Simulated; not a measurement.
A run. Input:

Input:
```yaml
crystal:
  lattice:
    - [4.5080143306, 0.0, 0.0]
    - [-2.2540071653, 3.9040549309, 0.0]
    - [0.0, 0.0, 7.733770298]
  atoms:
    - { symbol: Sr, position: [0.0, 0.0, 0.0] }
    - { symbol: Zn, position: [0.6666666667, 0.3333333333, 0.3666162231] }
    - { symbol: Zn, position: [0.3333333333, 0.6666666667, 0.6333837769] }
    - { symbol: Sb, position: [0.3333333333, 0.6666666667, 0.2717833742] }
    - { symbol: Sb, position: [0.6666666667, 0.3333333333, 0.7282166258] }
kpoints:
  mp_grid: { grid: [11, 11, 6] }
hamiltonian:
  xc: r2scan
  pseudopotentials: { kind: paw }
scf:
  occupations: { method: gaussian, width: 0.05 }
relax:
  f_tol: 0.01
  max_steps: 60
  cell: { stress_tol: 0.008 }
output: { eigenvalues: true }
```

Output (shortened):

```
Pseudopotential: Sr, paw, valence charge 10
Pseudopotential: Zn, paw, valence charge 12
Pseudopotential: Sb, paw, valence charge 15
Functional definition: r2SCAN
Crystal: 5 atoms, lattice volume = 136.111 Å³
Basis set: ecut = 500 eV, 3467 PW (Γ), exchange–correlation on 144×144×240 points (64 copies of the dense FFT grid, shifted against one another)
Bands: 39, of which v1, the nominal top of the filled ones, is band 32 counted from 1 (31 counted from 0)
Symmetry: 12 space group operations
Space group: P-3m1 (ITA 164), of the structure as read, at distance tolerance 5.1e-5 Å
k-points: 84 of 726
SCF iter   1: F=—  HF=-23207.707003 eV  |F-HF|=—  |Δ(HF+E_count)|=         —  Δρ=1.19e-2  dr2=1.20e-1  dr2_τ=1.00e-2  ethr=1.77e-3  ⟨swp⟩=9.8  Hψ=17294  notcnv=0  defer=2
preconditioner: auto → Kerker (q_TF=auto, 2.406 Å⁻¹)
SCF iter   2: F=—  HF=-23207.751690 eV  |F-HF|=—  |Δ(HF+E_count)|=   4.47e-2  Δρ=2.53e-3  dr2=1.66e-2  dr2_τ=5.26e-4  ethr=1.87e-4  ⟨swp⟩=2.6  Hψ=5902  notcnv=0  defer=175
preconditioner: auto → Resta (q_TF=auto, 2.406 Å⁻¹)
SCF iter   3: F=—  HF=-23207.747381 eV  |F-HF|=—  |Δ(HF+E_count)|=   4.31e-3  Δρ=2.77e-3  dr2=9.14e-3  dr2_τ=1.44e-4  ethr=2.59e-5  ⟨swp⟩=2.0  Hψ=4828  notcnv=0  defer=175
SCF iter   4: F=—  HF=-23207.746569 eV  |F-HF|=—  |Δ(HF+E_count)|=   8.12e-4  Δρ=7.76e-4  dr2=1.35e-3  dr2_τ=2.21e-5  ethr=1.43e-5  ⟨swp⟩=2.9  Hψ=5357  notcnv=0  defer=175
SCF iter   5: F=—  HF=-23207.746536 eV  |F-HF|=—  |Δ(HF+E_count)|=   3.24e-5  Δρ=2.02e-4  dr2=9.14e-5  dr2_τ=1.48e-6  ethr=2.11e-6  ⟨swp⟩=2.1  Hψ=4677  notcnv=0  defer=175
SCF iter   6: F=—  HF=-23207.746520 eV  |F-HF|=—  |Δ(HF+E_count)|=   1.64e-5  Δρ=6.19e-5  dr2=6.52e-6  dr2_τ=2.15e-7  ethr=1.43e-7  ⟨swp⟩=2.0  Hψ=4962  notcnv=0  defer=175
SCF iter   7: F=—  HF=-23207.746523 eV  |F-HF|=—  |Δ(HF+E_count)|=   2.83e-6  Δρ=2.04e-5  dr2=5.53e-7  dr2_τ=4.55e-8  ethr=1.02e-8  ⟨swp⟩=2.0  Hψ=5556  notcnv=0  defer=175
SCF iter   8: F=-23207.746523 eV  HF=-23207.746523 eV  |F-HF|=1.09e-8  |Δ(HF+E_count)|=   1.06e-7  Δρ=5.83e-6  dr2=6.33e-8  dr2_τ=3.79e-9  ethr=1.56e-10  ⟨swp⟩=11.9  Hψ=17395  notcnv=0
SCF 1 converged in 8 iterations: F = -23207.746523 eV  dr2 = 6.33e-8
relax step   1: F+E_penalty+E_count = -23207.74652290 eV  Δ(F+E_penalty+E_count) = +0.000e0 eV  max|allowed force component| = 2.593e-3 eV/Å  Δτ_max = 0.0000 Å  P = -0.006 GPa  Ω = 136.111 Å³  (8 SCF iters, dr2 threshold 1.00e-7 eV, accepted)
Crystal: 5 atoms, lattice volume = 136.077 Å³
iter 1 solved again at ethr=4.75e-9 eV; its pass at ethr=3.10e-3 eV (dr2=3.04e-6 eV) is discarded
SCF iter   1: F=—  HF=-23207.746507 eV  |F-HF|=—  |Δ(HF+E_count)|=         —  Δρ=4.57e-5  dr2=2.59e-6  dr2_τ=2.21e-5  ethr=4.75e-9  ⟨swp⟩=3.0  Hψ=17256  notcnv=0
preconditioner: auto → Resta (q_TF=auto, 2.406 Å⁻¹)
SCF iter   2: F=—  HF=-23207.746535 eV  |F-HF|=—  |Δ(HF+E_count)|=   2.72e-5  Δρ=3.19e-5  dr2=1.38e-6  dr2_τ=1.54e-8  ethr=4.04e-9  ⟨swp⟩=2.8  Hψ=6365  notcnv=0
SCF iter   3: F=—  HF=-23207.746535 eV  |F-HF|=—  |Δ(HF+E_count)|=   8.41e-8  Δρ=1.50e-5  dr2=3.23e-7  dr2_τ=2.92e-9  ethr=2.15e-9  ⟨swp⟩=1.6  Hψ=3364  notcnv=0
SCF iter   4: F=—  HF=-23207.746535 eV  |F-HF|=—  |Δ(HF+E_count)|=   7.69e-8  Δρ=2.90e-6  dr2=1.22e-8  dr2_τ=8.72e-10  ethr=5.04e-10  ⟨swp⟩=2.0  Hψ=4790  notcnv=0
SCF iter   5: F=—  HF=-23207.746535 eV  |F-HF|=—  |Δ(HF+E_count)|=   2.96e-9  Δρ=2.41e-6  dr2=8.54e-9  dr2_τ=8.41e-11  ethr=1.90e-11  ⟨swp⟩=2.0  Hψ=5882  notcnv=0
SCF iter   6: F=—  HF=-23207.746535 eV  |F-HF|=—  |Δ(HF+E_count)|=   2.14e-9  Δρ=8.59e-7  dr2=1.56e-9  dr2_τ=1.46e-11  ethr=1.33e-11  ⟨swp⟩=2.0  Hψ=4645  notcnv=0
SCF iter   7: F=-23207.746535 eV  HF=-23207.746535 eV  |F-HF|=4.73e-11  |Δ(HF+E_count)|=  2.55e-11  Δρ=2.93e-7  dr2=2.16e-10  dr2_τ=4.77e-12  ethr=1.97e-12  ⟨swp⟩=5.0  Hψ=10991  notcnv=0
SCF 2 converged in 7 iterations: F = -23207.746535 eV  dr2 = 2.16e-10
relax step   2: F+E_penalty+E_count = -23207.74653483 eV  Δ(F+E_penalty+E_count) = -1.194e-5 eV  max|allowed force component| = 2.657e-3 eV/Å  Δτ_max = 0.0006 Å  P = +0.004 GPa  Ω = 136.077 Å³  energy of the carried Pulay correction = +4.158e-6 eV  (7 SCF …
Crystal: 5 atoms, lattice volume = 136.077 Å³
iter 1 solved again at ethr=1.89e-6 eV; its pass at ethr=3.10e-3 eV (dr2=1.21e-3 eV) is discarded
SCF iter   1: F=—  HF=-23207.746574 eV  |F-HF|=—  |Δ(HF+E_count)|=         —  Δρ=5.49e-6  dr2=1.84e-8  dr2_τ=3.07e-9  ethr=1.89e-6  ⟨swp⟩=3.2  Hψ=25743  notcnv=0
preconditioner: auto → Resta (q_TF=auto, 2.406 Å⁻¹)
SCF iter   2: F=—  HF=-23207.746531 eV  |F-HF|=—  |Δ(HF+E_count)|=   4.30e-5  Δρ=3.01e-6  dr2=6.01e-9  dr2_τ=2.80e-9  ethr=2.87e-11  ⟨swp⟩=4.5  Hψ=10833  notcnv=0
SCF iter   3: F=—  HF=-23207.746531 eV  |F-HF|=—  |Δ(HF+E_count)|=   2.04e-9  Δρ=1.95e-6  dr2=2.17e-9  dr2_τ=7.42e-10  ethr=9.39e-12  ⟨swp⟩=2.0  Hψ=5887  notcnv=0
SCF iter   4: F=—  HF=-23207.746531 eV  |F-HF|=—  |Δ(HF+E_count)|=   1.16e-9  Δρ=9.69e-7  dr2=6.07e-10  dr2_τ=1.29e-10  ethr=3.39e-12  ⟨swp⟩=2.0  Hψ=5853  notcnv=0
SCF iter   5: F=—  HF=-23207.746531 eV  |F-HF|=—  |Δ(HF+E_count)|=  9.46e-11  Δρ=4.44e-7  dr2=1.25e-10  dr2_τ=2.33e-11  ethr=1.00e-12  ⟨swp⟩=2.0  Hψ=4590  notcnv=0
SCF iter   6: F=—  HF=-23207.746531 eV  |F-HF|=—  |Δ(HF+E_count)|=  3.64e-12  Δρ=2.07e-7  dr2=2.88e-11  dr2_τ=4.77e-12  ethr=1.00e-12  ⟨swp⟩=1.3  Hψ=3302  notcnv=0
SCF iter   7: F=—  HF=-23207.746531 eV  |F-HF|=—  |Δ(HF+E_count)|=  3.64e-12  Δρ=7.68e-8  dr2=4.37e-12  dr2_τ=7.46e-13  ethr=1.00e-12  ⟨swp⟩=1.0  Hψ=3276  notcnv=0
SCF iter   8: F=—  HF=-23207.746531 eV  |F-HF|=—  |Δ(HF+E_count)|=    0.00e0  Δρ=5.49e-8  dr2=1.94e-12  dr2_τ=3.28e-13  ethr=1.00e-12  ⟨swp⟩=5.6  Hψ=13665  notcnv=0
SCF iter   9: F=-23207.746531 eV  HF=-23207.746531 eV  |F-HF|=3.64e-12  |Δ(HF+E_count)|=  3.64e-12  Δρ=3.01e-8  dr2=6.23e-13  dr2_τ=1.09e-13  ethr=1.00e-12  ⟨swp⟩=4.6  Hψ=11737  notcnv=0
SCF 3 converged in 9 iterations: F = -23207.746531 eV  dr2 = 6.23e-13
relax step   3: F+E_penalty+E_count = -23207.74653135 eV  Δ(F+E_penalty+E_count) = +3.489e-6 eV  max|allowed force component| = 2.656e-3 eV/Å  Δτ_max = 0.0000 Å  P = +0.004 GPa  Ω = 136.077 Å³  stress off target by 5.13e-3 GPa  SCF on the basis re-selected at …
basis re-selected at this cell: Δ(F+E_penalty+E_count) = +3.489e-6 eV, ΔP =  0.000 GPa vs the last step
the relaxation is at rest under the 12 symmetry operations that the run kept from its start: a minimum is not shown …
SCF converged after 9 iterations
Free energy (F): -23207.746531 eV
Harris-Foulkes:  -23207.746531 eV  (|F-HF|=3.64e-12)
Internal energy: -23207.746307 eV  (E = F + TS)
E sigma→0 (E₀):  -23207.746419 eV
Entropy (-TS):   -0.000224 eV (-0.045 meV/atom)
Fermi energy:    8.621853 eV
--- Per-component energies (eV) ---
  E_band       = -445.120435
  E_kinetic    = 920.531821
  E_local      = -8099.759819  (includes V_loc(G=0)·N_el)
  E_nonlocal   = 2163.081554
  E_hartree    = 3456.065467
  E_xc         = -666.128183
  E_vxc        = -490.197175  (∫ρ·V_xc dr)
  E_paw        = -15621.474789  (= ΣΔE_a)
  E_vpaw       = -1879.944255  (= ΣTr[D̂ρ^β])
  E_aug_tail   = -0.000105  (compensation charges beyond the density's cutoff)
  E_vtau       = 29.036628  (kinetic-family band-sum trace: ∫τ·v_τ [+ j·A + Jᵃ·Aᵃ] dr)
  E_ewald      = -5360.563054
  E_core_change = 0.500800  (= ΣΔE_core)
  E_smearing   = -0.000224  (= −TS)
  E_closure    =  0.000000  (closes the sum)
  Σ components = -23207.746531   (vs F -23207.746531, Δ=0.00e0)
  [band-id]    e_kinetic+e_local+e_nonlocal+2·e_hartree+e_vxc+e_vpaw+e_augmentation_tail+e_vtau = -445.120416   (vs E_band -445.120435, Δ=1.83e-5)
--- Forces (eV/Å), atoms counted from 1 ---
  atom   1  Sr     0.00000000     0.00000000     0.00000000
  atom   2  Zn     0.00000000     0.00000000     0.00039219
  atom   3  Zn     0.00000000     0.00000000    -0.00039219
  atom   4  Sb     0.00000000     0.00000000     0.00265627
  atom   5  Sb     0.00000000     0.00000000    -0.00265627
  max |Σ_I F_I| component: 1.85e-17 eV/Å
--- Stress (GPa, compression-positive) ---
        0.005127       0.000000       0.000000
        0.000000       0.005127       0.000000
        0.000000       0.000000       0.002539
  P = ⅓ Tr σ = 0.0043 GPa (0.043 kbar)
--- Band table (eV; the first three rows and the last of 84) ---
  k-point 0: bands = ["-28.5527", "-20.6018", "-20.6018", "-20.6010", "-20.6010", "-20.5735", "-20.5731", "-20.5679", "-20.5679", "-20.5667", "-20.5667", "-10.0196", "-9.9179", "-9.9179", "-2.5391", "-1.3985", "0.8083", "0.8083", "0.8526", "0.8526", "0.9694", …
  k-point 1: bands = ["-28.5527", "-20.6019", "-20.6019", "-20.6009", "-20.6009", "-20.5735", "-20.5731", "-20.5679", "-20.5679", "-20.5667", "-20.5667", "-10.0199", "-9.9179", "-9.9179", "-2.4937", "-1.4674", "0.8075", "0.8075", "0.8533", "0.8533", "0.9699", …
  k-point 2: bands = ["-28.5527", "-20.6021", "-20.6021", "-20.6007", "-20.6007", "-20.5734", "-20.5732", "-20.5677", "-20.5677", "-20.5669", "-20.5669", "-10.0204", "-9.9179", "-9.9179", "-2.3802", "-1.6273", "0.8059", "0.8059", "0.8546", "0.8546", "0.9709", …
  k-point 83: bands = ["-28.5472", "-20.6011", "-20.6004", "-20.6002", "-20.5985", "-20.5716", "-20.5714", "-20.5685", "-20.5675", "-20.5672", "-20.5661", "-10.0118", "-9.9873", "-9.9761", "-1.2356", "-1.1119", "0.9040", "0.9210", "0.9327", "0.9339", …
--- Relaxed structure (2 steps of the walk, 2 accepted, 1 SCFs on fresh bases) ---
  F+E_penalty+E_count = -23207.74653135 eV   max|allowed force component| = 2.656e-3 eV/Å   (the final SCF, on the basis selected at the relaxed cell)
  cell:  # Å, volume = 136.0765 Å³
    - [4.506618976756358, 0.0, 0.0]
    - [-2.253309488378179, 3.902846519048038, 0.0]
    - [0.0, 0.0, 7.736613494837652]
  atoms:
    - { symbol: Sr, position: [0.0, 0.0, -2.5737787947340145e-85] }
    - { symbol: Zn, position: [0.6666666666666666, 0.3333333333333333, 0.36669267517032733] }
    - { symbol: Zn, position: [0.3333333333333333, 0.6666666666666666, 0.6333073248296728] }
    - { symbol: Sb, position: [0.3333333333333333, 0.6666666666666666, 0.2716994236945169] }
    - { symbol: Sb, position: [0.6666666666666666, 0.3333333333333333, 0.7283005763054832] }
```

Cost: roughly 100 core-seconds on shared cores.

The workflow started from a Materials Project entry (that database holds measured and hypothetical structures alike); the Crystallography Open Database files this formula in space group No. 164, but the cells were not matched. Whether it is the stable phase at ambient conditions was not checked. The r²SCAN relaxation kept the symmetry of its start; whether a distortion lowers the energy is not shown. Scalar-relativistic: spin–orbit coupling is off unless named, which matters more the heavier the elements.

Potentials: the later of the program's two PAW sets.

The program is a plane-wave DFT code.
